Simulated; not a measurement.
WN4Si2:
```
CELL_PARAMETERS angstrom
      2.91401     0.00000     0.00000
     -1.45700     2.52361     0.00000
      0.00000     0.00000    40.00000
ATOMIC_POSITIONS crystal
  N  0.33333 0.66667 0.41234
  Si 0.66667 0.33333 0.42495
  N  0.66667 0.33333 0.46864
  W  0.00000 0.00000 0.50000
  N  0.66667 0.33333 0.53136
  Si 0.66667 0.33333 0.57505
  N  0.33333 0.66667 0.58766
```
The layer is periodic in x and y and isolated along z.

Relaxed with PBE.

### Question
All from DFT-PBE with PAW potentials, unless another level is named. Give the electron effective mass with spin–orbit coupling, in the valley at K.

### Answer
0.29 mₑ.

### Question
Next, the band gap?

### Answer
2.05 eV (indirect).

### Question
Next, the hole effective mass, in the valley at Γ?

### Answer
1.5 mₑ.

Space group P-6m2 (MA2Z4 (prismatic core, outer Z over the empty site)-type). The layer was typed in or built on a layer type; whether it exists free-standing was not checked. The cell was relaxed with PBE under the symmetry of its start; whether a distortion lowers the energy is not shown. The run is not spin-polarised. Scalar-relativistic: spin–orbit coupling is off unless named, which matters more the heavier the elements.

Potentials: the later of the program's two PAW sets.
